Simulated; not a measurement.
# The Ba–B system

All numbers below come from DFT PBE, scalar-relativistic, plane waves, PAW. Settings: cutoff 420 eV, Γ-centred meshes spaced at most about 0.3 Å⁻¹, and about 0.25 Å⁻¹ or finer for metals (2π included), Gaussian smearing. No spin polarisation.

The zero of energy is the elements' standard structures at the same level; no fitted shifts are applied.

These are static total energies at zero pressure.

Database cells and invented structures were relaxed alike (other known phases may be missing); the table has the lowest at each composition (cells that fell apart into unbonded atoms are left out). The lowest database cell of Ba (-0.001) lies slightly below the reference, and the hull starts from that value.

| phase | lowest structure | reached from | V (Å³/atom) | ΔE_f (eV/atom) | above hull (eV/atom) | gap on mesh (eV) |
| --- | --- | --- | --- | --- | --- | --- |
| Ba3B | Pm-3m (No. 221) | Cu3Pd type (P4/mmm), changed on relaxing | 36.2 | 0.850 | 0.977 | 0.00 |
| Ba2B | Fm-3m (No. 225) | HfH2 type (I4/mmm), changed on relaxing | 33.9 | 0.615 | 0.784 | 0.00 |
| Ba3B2 | P-3m1 (No. 164) | anti-A-type sesquioxide type (P-3m1) | 30.7 | 0.772 | 0.975 | 0.00 |
| BaB | P6_3/mmc (No. 194) | LiO type (P6_3/mmc) | 25.9 | 0.341 | 0.594 | 0.00 |
| Ba2B3 | R32 (No. 155) | Ni3S2 type (R32) | 27.8 | 0.431 | 0.734 | 0.00 |
| Ba2B5 | P6/mmm (No. 191) | random cell | 31.3 | 0.426 | 0.786 | 0.00 |
| BaB3 | Fm-3m (No. 225) | BiF3 (D0_3) type (Fm-3m) | 15.5 | 2.017 | 2.395 | 0.00 |
| BaB5 | P6/mmm (No. 191) | DyRh5 type (P6/mmm) | 10.4 | 1.131 | 1.551 | 0.00 |
| BaB6 | Pm-3m (No. 221) | a cell as deposited in COD | 11.1 | -0.432 | 0.000 | 0.00 |
| BaB12 | Fm-3m (No. 225) | NdB12 type (Fm-3m) | 9.0 | 0.100 | 0.333 | 0.00 |

On the hull of the phases computed: BaB6.

BaB12 in this cell would release 0.33 eV/atom by parting into 46.2 % B + 53.8 % BaB6 (shares of atoms). BaB in this cell would release 0.59 eV/atom by parting into 41.7 % Ba + 58.3 % BaB6 (shares of atoms). Ba2B3 in this cell would release 0.73 eV/atom by parting into 30.0 % Ba + 70.0 % BaB6 (shares of atoms). Some types were kept out of the candidates beforehand, so the set may lack a known form.
